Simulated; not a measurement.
Polymorphs of CdTe, each relaxed with DFT-PBEsol with PAW potentials:

A: rock salt (Fm-3m)
a = b = c = 5.998 Å, α = β = γ = 90.00°

```tsv
atom	site	symmetry	x	y	z
Cd	4a	m-3m	0.0000	0.0000	0.0000
Te	4b	m-3m	0.5000	0.5000	0.5000
```

B: zinc blende (F-43m)
a = 6.4898 Å, b = 6.4898 Å, c = 6.4898 Å, α = 90.00°, β = 90.00°, γ = 90.00°

```tsv
atom	site	symmetry	x	y	z
Cd	4a	-43m	0.0000	0.0000	0.0000
Te	4c	-43m	0.2500	0.2500	0.2500
```

**Question.** Order them by energy per atom at 0 K (lowest first) at the level PBEsol.

**Answer.** B (+0 meV/atom), A (+119 meV/atom)

**Question.** Give each one's gap.

**Answer.** A no gap; B 0.65 eV.

Not the usual ambient phase: A. All cells were relaxed under the symmetry of their starts (and spin orders); stability against distortions was not tested throughout. Spin–orbit coupling is left out wherever it is not named.

Energies hold the estimated change up to a 700 eV cutoff; steps of a few meV lie near the error of the meshes.

Potentials: the earlier of the program's two PAW sets. The files were generated under PBE; for other functionals the program regenerates the frozen cores, and for LDA and PBEsol the local potential too.
